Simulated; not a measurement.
Phonons of a relaxed structure of W by density-functional perturbation theory (low response-accuracy setting, no LO–TO term) at Γ and zone-boundary points with q components 0 or ½ of the primitive reciprocal vectors. Method: PBEsol (plane waves to 420 eV, PAW, scalar-relativistic). Γ-centred k-mesh 22×22×22, Fermi–Dirac smearing 0.05 eV. The values are rounded to 5 cm⁻¹; in metals and narrow-gap cells they move by 10 % and more with mesh and smearing.

```
CELL_PARAMETERS angstrom
     -1.57724     1.57724     1.57724
      1.57724    -1.57724     1.57724
      1.57724     1.57724    -1.57724
ATOMIC_POSITIONS crystal
  W  0.00000 0.00000 0.00000
```

Space group Im-3m (No. 229), bcc (W type).

Question: Is this structure dynamically stable at those wavevectors?

Answer: No instability shows at these points (nothing beyond 15i cm⁻¹, the threshold used here). Other wavevectors were not sampled, so this does not prove stability.

Question: Give the phonon wavenumbers.

Answer: 
```
q            wavenumbers (cm⁻¹; i marks imaginary)
-----------  -------------------------------------
Γ                                           0 (×3)
N (½, 0, 0)                          120, 150, 225
H (½, ½, ½)                               170 (×3)
```

No spin polarisation in the result.
